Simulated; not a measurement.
Problem. ZrO₂ in space group P4_2/nmc (No. 137; Zr on 2a, O on 4d) is relaxed with the unnamed program at the PBEsol level (PAW). What lattice parameters of the conventional cell result?

Solution. a = 3.584 Å, c = 5.179 Å.

Problem. Give the free coordinates with the occupied sites.

Solution. In one choice of origin and axes:

```tsv
atom	site	symmetry	x	y	z
Zr	2a	-4m2	0.0000	0.0000	0.0000
O	4d	2mm.	0.5000	0.0000	0.2011
```

Problem. Is it a metal or does it have a gap at this level?

Solution. A gap of 4.00 eV, indirect.

This is a known high-temperature phase of the composition, computed here at zero pressure and temperature. Symmetry was held in the PBEsol relaxation; whether a distortion lowers the energy is not shown. No spin polarisation was allowed. Scalar-relativistic: spin–orbit coupling is off unless named, which matters more the heavier the elements.

Potentials: the earlier of the program's two PAW sets. The files were generated under PBE; for other functionals the program regenerates the frozen cores, and for LDA and PBEsol the local potential too.
